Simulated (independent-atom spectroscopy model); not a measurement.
Model calculation of the refractive index n = 1 − δ + i β from Henke atomic scattering factors, independent atoms; the tables cover 30 eV to 30 keV.

The intended calculation: Na₉SmGe₄Se₁₂, density 3.853 g/cm³, photon energy 929.7 eV.

Problem. This was typed. What does the program do?

```yaml
formula: Na9SmGe4Se12
density: 3853   # g/cm3
photon_energy: 929.7   # eV
```

Solution. It runs and returns δ = 5.733e-01, β = 9.745e-02. The density was typed in kg/m³, 1000 times too large, and δ and β scale with it. The sound input gives δ = 5.733e-04 and β = 9.745e-05.
